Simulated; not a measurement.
# NbSb and its competing phases

Method: DFT PBE, scalar-relativistic, plane waves, PAW. All cells share a 420 eV cutoff and Γ-centred k meshes spaced at most about 0.3 Å⁻¹ (about 0.25 or finer for metals, 2π included). No spin polarisation.

Energies over the elements count from the elements' standard structures at the same level, with no fitted energy shifts.

Temperature and zero-point effects are left out. Spin–orbit coupling, which can matter for Sb, is left out.

The competitors are the elements and 3 reference phases of this chemical system (from databases or known types: Nb3Sb, Nb5Sb4, NbSb2), relaxed at the same level; other known phases may be missing.

The candidate was reached from: random cell.

```cif
data_structure
_symmetry_space_group_name_H-M 'P 1'
_symmetry_Int_Tables_number 1
_cell_length_a 3.5910
_cell_length_b 3.5910
_cell_length_c 6.5125
_cell_angle_alpha 90.000
_cell_angle_beta 90.000
_cell_angle_gamma 90.000
_cell_volume 83.98
loop_
_atom_site_label
_atom_site_type_symbol
_atom_site_fract_x
_atom_site_fract_y
_atom_site_fract_z
_atom_site_occupancy
Nb1 Nb 0.50000 0.00000 0.86988 1
Nb2 Nb 0.00000 0.50000 0.13012 1
Sb1 Sb 0.50000 0.00000 0.32931 1
Sb2 Sb 0.00000 0.50000 0.67069 1
```

The lowest competing mixture at this composition:

```
 phase    space group             source  share of atoms  ΔE_f (eV/atom)
 NbSb2  C2/m (No. 12)  Materials Project          0.2500          -0.269
Nb5Sb4  I4/m (No. 87)  Materials Project          0.7500          -0.306
```

**Question.** What are the hull's energy here, the candidate's formation energy and its margin?

**Answer.** The hull lies at -0.297 eV/atom, the weighted sum of the last column. The candidate has -0.217 eV/atom, which is 80 meV/atom above it. The candidate matches no cell in the subsets of the Crystallography Open Database and the Materials Project at hand. It is metastable at best. Whether it is a true minimum wasn't tested by phonons.
